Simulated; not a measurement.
# A plane-wave run on BaTiO₃

input.yaml

```yaml
crystal:
  lattice:
    - [3.96007005, 0.0, 0.0]
    - [0.0, 3.96007005, 0.0]
    - [0.0, 0.0, 3.96007005]
  atoms:
    - { symbol: Ba, position: [0.5, 0.5, 0.5] }
    - { symbol: Ti, position: [0.0, 0.0, 0.0] }
    - { symbol: O, position: [0.0, 0.0, 0.5] }
    - { symbol: O, position: [0.5, 0.0, 0.0] }
    - { symbol: O, position: [0.0, 0.5, 0.0] }
kpoints:
  mp_grid: { grid: [2, 2, 2], shift: [0, 0, 0] }
magnetization:
  spin_polarized: false
scf:
  occupations: { method: fermi_dirac }
hamiltonian:
  pseudopotentials: { kind: paw }
  xc: hse06
basis:
  ecutwfc: 420
  fft_grid_basis: typed
output:
  forces: true
  stress: true
  eigenvalues: true
  bader: true
  populations: true
  elf: true
  write_potential: true
  volumetric_format: npy
  dos:
    e_range: [-12, 8]
    de: 0.05
    projected: { site_lists: { Ba: [Ba], O: [O], Ti: [Ti] } }
    method: { smearing: { sigma: 0.1, scheme: gaussian } }
```

Excerpt of what it printed:

```
Warning: output.stress: scf.convergence.dr2_threshold = 1e-7 eV (the SCF's general default) is looser than the 5e-10 eV advised for a printed stress (1e-10 eV for each atom of the cell: 5).
Warning: output.stress: scf.exx.energy_threshold = 1e-6 eV is looser than the 5e-8 eV advised for a stress under a hybrid functional (1e-8 eV for each atom of the cell: 5). Every SCF of the exchange loop can meet its threshold on dr2 while the loop round them stops early: no threshold on dr2 bounds what that leaves in the stress. Set scf.exx.energy_threshold to 5e-8 eV or tighter.
exact exchange: scf.exx.singularity resolves to wigner_seitz, which cuts the screened interaction at the faces of the exchange supercell's Wigner-Seitz cell, so that each pair interacts once, at the shortest of its separations (the periodic images that this leaves out come, for a point-like exchange hole, to about 0.058 eV on a filled level).
Pseudopotentials: kind: paw
Pseudopotential: Ba, paw, valence charge 10, recommended cutoff 420 eV (normal), Ba.paw
Pseudopotential: Ti, paw, valence charge 12, recommended cutoff 420 eV (normal), Ti.paw
Pseudopotential: O, paw, valence charge 6, recommended cutoff 420 eV (normal), O.paw
Functional definition: HSE06
  exchange = pbe_x - a*pbe_x_sr(omega) + a*exact_x_sr(omega)
  correlation = pbe_c
Crystal: 5 atoms, lattice volume = 62.102 Å³
Basis set: ecut = 420 eV, 1213 PW (Γ), exchange–correlation on 54×54×54 points (8 copies of the dense FFT grid, shifted against one another)
Bands: 25, of which v1, the nominal top of the filled ones, is band 20 counted from 1 (19 counted from 0)
Symmetry: 48 space group operations
Space group: Pm-3m (ITA 221), of the structure as read, at distance tolerance 4.0e-5 Å
k-points: 4 of 8
Initial density: superposition of atomic densities (neutral atoms: chi_scale 0, normalization atom), corrected by the library's trained network
SCF iter   1: F=—  Δρ=1.71e-2  dr2=2.10e-1
SCF iter   2: F=—  Δρ=6.76e-3  dr2=3.95e-2
SCF iter   3: F=—  Δρ=1.69e-3  dr2=1.44e-3
SCF iter   4: F=-10158.6933 eV  Δρ=2.86e-4  dr2=2.18e-5
SCF iter   1: F=—  Δρ=2.75e-2  dr2=7.14e-1
SCF iter   2: F=—  Δρ=2.76e-2  dr2=5.12e-1
SCF iter   3: F=—  Δρ=3.84e-3  dr2=1.24e-2
SCF iter   4: F=—  Δρ=2.52e-3  dr2=5.11e-3
SCF iter   5: F=—  Δρ=7.59e-4  dr2=1.43e-4
SCF iter   6: F=-10162.7045 eV  Δρ=2.80e-4  dr2=2.07e-5
hybrid outer 1: dexx = +2.947e-2 eV, tail = 1.36e-4 eV
SCF iter   1: F=—  Δρ=5.60e-5  dr2=8.99e-7
SCF iter   2: F=—  Δρ=4.36e-5  dr2=4.90e-7
SCF iter   3: F=—  Δρ=1.62e-5  dr2=6.41e-8
SCF iter   4: F=—  Δρ=2.10e-6  dr2=2.06e-8  defer=1
SCF iter   5: F=-10162.7035 eV  Δρ=3.64e-6  dr2=3.09e-9  defer=1
hybrid outer 2: dexx = +2.181e-6 eV, tail = 4.55e-8 eV, Δε = 7.37e-3 eV (about 1.68e-4 eV left of the loop's levels)
Free energy (F): -10162.7035 eV
Frozen-core exchange: fock
Harris-Foulkes:  -10162.7035 eV  (|F-HF|=1.81e-9)
Internal energy: -10162.7035 eV  (E = F + TS)
E sigma→0 (E₀):  -10162.7035 eV
Entropy (-TS):    0.0000 eV (-0.000 meV/atom)
Fermi energy:    11.3286 eV
--- Per-component energies (eV) ---
  E_band       = -205.3562
  E_kinetic    = 976.3504
  E_local      = -2040.5595  (includes V_loc(G=0)·N_el)
  E_nonlocal   = 196.0328
  E_hartree    = 797.5071
  E_xc         = -396.0736
  E_vxc        = -437.4050  (∫ρ·V_xc dr)
  E_exx        = -117.4210  (= α·E_x^exact, valence–valence)
  E_paw        = -6727.0522  (= ΣΔE_a)
  E_vpaw       = -259.9556  (= ΣTr[D̂ρ^β])
  E_aug_tail   = 0.0075  (compensation charges beyond the density's cutoff)
  E_ewald      = -2851.0948
  E_core_change = -0.4001  (= ΣΔE_core)
  E_smearing   =  0.0000  (= −TS)
--- Forces (eV/Å), atoms counted from 1 ---
  atom   1  Ba     0.0000     0.0000     0.0000
  atom   2  Ti     0.0000     0.0000     0.0000
  atom   3  O      0.0000     0.0000     0.0000
  atom   4  O      0.0000     0.0000     0.0000
  atom   5  O      0.0000     0.0000     0.0000
--- Stress (GPa, compression-positive) ---
        4.8804       0.0000       0.0000
        0.0000       4.8804       0.0000
        0.0000       0.0000       4.8804
  P = ⅓ Tr σ = 4.8804 GPa (48.804 kbar)
--- Löwdin populations: 5 sites ---
  site symbol       q [e]
     0     Ba      8.2054
     1     Ti     10.5247
     2      O      6.9738
     3      O      6.9738
     4      O      6.9738
  spilling = 0.0087 (of n_electrons = 40.0000)
--- Bader charges: 5 sites ---
  site symbol  charge [e]  shift [e]
     0     Ba      1.5904     0.0000
     1     Ti      2.4811     0.0037
     2      O     -1.3572     0.0012
     3      O     -1.3572     0.0012
     4      O     -1.3572     0.0012
```

Origin: a known structure type with other elements, at an estimated volume, so it need not be a known compound. Caveats: the exchange threshold is loose for a stress; the SCF threshold is loose for a stress; hybrid functional on a coarse k mesh.

Timing: the run behind this (5 atoms in its input) took 17 s (wall time) on 2 threads (processor not recorded). The program was a development build.
